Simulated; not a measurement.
NaCl:
```yaml
crystal:
  lattice:
    - [3.48205, 0.00000, 0.00000]
    - [0.00000, 3.48205, 0.00000]
    - [0.00000, 0.00000, 3.48205]
  atoms:
    - { symbol: Na, position: [0.00000, 0.00000, 0.00000] }
    - { symbol: Cl, position: [0.50000, 0.50000, 0.50000] }
```

Relaxed with HSE06.

Task: Give charges and volumes of the independent atoms from Bader basins, the unnamed program at the HSE06 level (PAW).

Result: 

```csv
atom,Bader charge (e),Bader volume (Å³)
Na1,+0.89,9.8
Cl2,-0.89,32.4
```

Space group Pm-3m (CsCl type). This is a known high-pressure phase of the composition, computed here at zero pressure and temperature. The cell was relaxed with HSE06 under the symmetry of its start; whether a distortion lowers the energy is not shown.

Potentials: the later of the program's two PAW sets.
